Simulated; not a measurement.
CaF$_{2}$ (fluorite, Fm-3m) at seven volumes, LDA in a plane-wave PAW code, scaled uniformly. One row is withheld.

```
V (Å³/atom)  P (GPa)  gap on the k-mesh (eV)
-----------  -------  ----------------------
11.454         11.84                    8.01
11.831             ?                       ?
12.209          3.30                    7.59
12.586         -0.01                    7.40
12.964         -2.81                    7.22
13.342         -5.18                    7.04
13.719         -7.18                    6.88
```

Problem. Fit the shown pressures and predict the withheld one.

Solution. Third-order Birch–Murnaghan: P = (3/2)B₀(x^(7/2) − x^(5/2))[1 + (3/4)(B′ − 4)(x − 1)] with x = (V₀/V)^(2/3). Least squares on the six rows gives V₀ = 12.585 Å³/atom, B₀ = 101.3 GPa, B′ = 4.57. At V = 11.831, x = 1.0420 and P = 7.21 GPa. The run itself gave 7.21 GPa.

Problem. Do the same for the gap.

Solution. A parabola in y = ln(V/V₀) gives E_g = 7.40 + (-6.2)y + (2)y² eV; at y = -0.0618 that is 7.79 eV. The run gave 7.79 eV.

The cell was relaxed with LDA under the symmetry of its start.

Potentials: the earlier of the program's two PAW sets. The files were generated under PBE; for other functionals the program regenerates the frozen cores, and for LDA and PBEsol the local potential too.
